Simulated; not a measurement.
Input and command of a plane-wave DFT calculation:

```yaml
crystal:
  lattice:
    - [4.2052893995, 0.0, 0.0]
    - [0.0, 4.2052893995, 0.0]
    - [0.0, 0.0, 4.2052893995]
  atoms:
    - { symbol: Nb, position: [0.0, 0.0, 0.0] }
    - { symbol: Cd, position: [0.0, 0.5, 0.5] }
    - { symbol: Cd, position: [0.5, 0.0, 0.5] }
    - { symbol: Cd, position: [0.5, 0.5, 0.0] }
basis:
  ecutwfc: 420
kpoints:
  mp_grid: { grid: [10, 10, 10] }
hamiltonian:
  xc: pbesol
scf:
  occupations: { method: fermi_dirac, width: 0.15 }
output:
  forces: true
  stress: true
  eigenvalues: true
  write_density: true
  write_potential: true
  elf: true
  volumetric_format: npy
```

```bash
dft run input.yaml --threads 1 --pin off --max-ram 3072MiB --backend cpu --events-out ev --progress --plain --runs-dir out
```

Processor: AMD EPYC 9R45 96-Core Processor (Zen 5), 1 thread, on a host shared with other jobs.

Problem. How long does it run, and how much memory does it take?

Solution. About 3 s on 1 thread of AMD EPYC 9R45 96-Core Processor (Zen 5) (shared host), peak memory 0.47 GiB. It solves 45 bands at 56 k points (the mesh reduced by symmetry) with about 1419 plane waves, in 7 SCF iterations.
